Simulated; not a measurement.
Coordination and ⁹¹Zr quadrupole coupling in BaSrCeZrO₆

Cell: a computed structure from the Materials Project (it need not be an observed phase), taken as it stands.

Space group P-1 (No. 2); a = 6.0682, b = 6.0927, c = 8.5830 Å, α = 90.17°, β = 90.15°, γ = 90.23°.

```csv
site,Wyckoff,site symmetry,x,y,z
Ba,2i,1,0.5057,0.5240,0.2499
Sr,2i,1,0.9944,0.0310,0.2513
Ce5,1c,-1,0.0000,0.5000,0.0000
Ce6,1f,-1,0.5000,0.0000,0.5000
Zr7,1d,-1,0.5000,0.0000,0.0000
Zr8,1g,-1,0.0000,0.5000,0.5000
O9,2i,1,0.2212,0.2059,0.9535
O10,2i,1,0.2750,0.7114,0.5343
O13,2i,1,0.2902,0.7242,0.9639
O14,2i,1,0.2034,0.2185,0.5447
O17,2i,1,0.4133,0.9933,0.2422
O18,2i,1,0.0666,0.4648,0.2575
```

One atom of each set is listed.

All values are calculated (DFT, PBE, plane waves and PAW, scalar-relativistic, 420 eV cutoff, Γ-centred 4×4×3 k-points, Fermi–Dirac smearing 0.02 eV), not measured.

Q(⁹¹Zr) = -176.0 mb.

(1) Rank these Zr sites by |C_Q|, smallest first.
A. Zr8: 6 O at 2.12–2.15 Å
B. Zr7: 6 O at 2.13–2.15 Å

Results:

(1) B (10.4 MHz, η = 0.29), A (11.8 MHz, η = 0.31).

Like point charges on the first shell alone (each adding as 1/d³) would give the same order.

Without spin–orbit coupling (the program notes it for Zr) the gradients can shift by some per cent, and by up to a factor of two, as the program warns.

The run behind this (20 atoms in its input) took 96 s on 2 threads of Arm Neoverse N1, with a peak memory of 1.2 GiB. The command was `dft run input.yaml --threads 2 --pin off --max-ram 5120MiB --backend cpu --events-out ev --progress --plain --runs-dir out`. The host was shared with other jobs. The program was a development build.
